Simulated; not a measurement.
Mn₃N₂:
```xyz
5
Lattice="2.5685 1.5550 0.0000 -2.5685 1.5550 0.0000 -0.3277 0.0000 6.9879" Properties=species:S:1:pos:R:3 pbc="T T T"
Mn     0.7282     1.5550     2.2650
Mn    -1.0559     1.5550     4.7229
Mn     0.0000     0.0000     0.0000
N      0.6367     1.5550     5.7937
N     -0.9644     1.5550     1.1941
```
The run is spin-polarised; directions of the spins, atom by atom: ↓ ↓ ↑ 0 0.

Relaxed with r²SCAN. Special points in fractions of this cell's reciprocal vectors: Γ (0.000, 0.000, 0.000); C (0.342, 0.342, 0.000); C2 (-0.342, 0.658, 0.000); Y2 (-0.500, 0.500, 0.000); M2 (-0.500, 0.500, 0.500); D (-0.339, 0.661, 0.500); D2 (0.339, 0.339, 0.500); A (0.000, 0.000, 0.500); L2 (0.000, 0.500, 0.500); V2 (0.000, 0.500, 0.000).

Question: List the band energies nearest the Fermi level at these points for r²SCAN (plane waves, PAW).

Answer: In eV from the Fermi level; about four levels below and three above (degenerate sets whole), none deeper than 8.9 eV; points with the same levels are listed once.

```
k                       below                above
----  -----------------------  -------------------
Γ ↑   -3.18 -1.94 -0.91 -0.24       1.91 2.03 2.35
C ↑   -2.33 -2.24 -0.96 -0.53       0.01 0.94 1.24
Y2 ↑  -2.75 -2.40 -1.29 -0.44       0.74 0.81 1.71
M2 ↑  -2.75 -2.46 -1.26 -0.49       0.46 1.22 1.33
D ↑   -2.39 -2.33 -1.02 -0.21       0.46 0.62 0.98
A ↑   -2.83 -1.33 -1.02 -0.40       1.75 1.93 2.22
L2 ↑  -2.74 -2.27 -1.30 -0.41       0.23 0.85 1.31
V2 ↑  -2.74 -2.26 -1.35 -0.24       0.39 0.56 1.59
Γ ↓   -1.79 -1.52 -1.43 -1.25  0.32 0.44 1.37 1.38
C ↓   -2.03 -0.83 -0.78 -0.57       1.82 2.23 2.26
Y2 ↓  -2.06 -1.39 -1.03 -0.90       1.02 2.28 2.49
M2 ↓  -1.67 -1.57 -1.45 -0.44       1.06 2.27 2.31
D ↓   -1.77 -1.01 -0.69 -0.68       1.84 2.15 2.17
A ↓   -2.85 -2.41 -1.67 -1.54       0.11 0.43 0.55
L2 ↓  -1.78 -1.70 -1.53 -0.18       1.24 2.25 2.42
V2 ↓  -2.06 -1.46 -1.14 -0.65       1.26 2.27 2.52
```

Space group C2/m. The workflow started from a Materials Project entry (that database holds measured and hypothetical structures alike); the Crystallography Open Database copy checked does not list it. Whether it is the stable phase at ambient conditions was not checked. The r²SCAN relaxation kept the symmetry of its start, which the spin order does not lower; its stability against distortions is not shown here. Magnetic state: ferrimagnetic, chosen from 2 collinear starts compared on coarse meshes (ties went to the first, and starts can fall back to one state), not a proven ground state. Other orbital occupations within this spin state were not tried. No Hubbard U is applied.

Potentials: the later of the program's two PAW sets.
